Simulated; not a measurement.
## Gradients in Bi2Se3 at several cell volumes

Reference cell: a COD entry, its atoms then relaxed with PBE in this cell.

```
Bi Se
1.0
     1.96496    1.13447    9.14266
    -1.96496    1.13447    9.14266
     0.00000   -2.26894    9.14266
Bi Se
2 3
Direct
  0.59732 0.59732 0.59732
  0.40268 0.40268 0.40268
  0.79544 0.79544 0.79544
  0.20456 0.20456 0.20456
  0.00000 0.00000 0.00000
```

Sites (sets of like atoms) are named by element and the number of their first atom in this list.

Method: Kohn–Sham DFT, PBE, plane waves and PAW, scalar-relativistic, 420 eV cutoff, Γ-centred 14×14×14 k-points, Fermi–Dirac smearing 0.05 eV.

The cell is scaled uniformly, and the ions relax again at each size.

V_zz in 10²¹ V/m²:

```tsv
V/V₀	Bi V_zz (η)	Se3 V_zz (η)	Se5 V_zz (η)
0.94	3.46 (0.00)	5.54 (0.00)	9.39 (0.00)
0.96	3.13 (0.00)	5.14 (0.00)	9.43 (0.00)
0.98	2.84 (0.00)	4.71 (0.00)	9.50 (0.00)
1.00	2.53 (0.00)	4.21 (0.00)	9.43 (0.00)
1.06	1.79 (0.00)	2.66 (0.00)	9.09 (0.00)
```

Task: One more run gives Bi 2.30 (0.00), Se3 3.78 (0.00), Se5 9.39 (0.00). At which V/V₀ was it made?

Result: V/V₀ = 1.02. Se3 changes steadily, and interpolating it between the rows gives 1.017. Logarithmic slopes d ln|V_zz|/d ln V over the series, for the sites that change steadily: Bi -5.5, Se3 -6.0. Point charges on a uniformly scaled lattice would give −1; atoms that shift within the cell as it changes, and charge that moves in the bonds, make the difference.

On Se5 the rows don't lie on one smooth curve; each relaxation stops at forces of about 0.02 eV/Å, which can cause such scatter.

No dispersion correction is included, which matters between the layers of this solid.

At this cell the PBE pressure is 12 GPa, so with PBE the cell would grow if it were relaxed. The entry's cell may itself be off. With no gap above 0.1 eV, as in a metal, the gradients can converge slowly in k. Spin–orbit coupling is left out, which by the program's warning shifts gradients at and beside heavy atoms such as Bi by some per cent, and by up to a factor of two. Semilocal functionals make gaps too small and can close them, so the real compound need not be a metal.

Run times: 7 timed runs behind this (inputs of 5 atoms) needed 2 to 3.6 min of wall time each (median 2.8 min), on one thread of Intel Xeon 6975P-C (Granite Rapids). Launch command: `dft run input.yaml --threads 1 --pin off --max-ram 3072MiB --backend cpu --events-out ev --progress --plain --runs-dir out`. The hosts were shared, so the times are rough. The program was a development build.
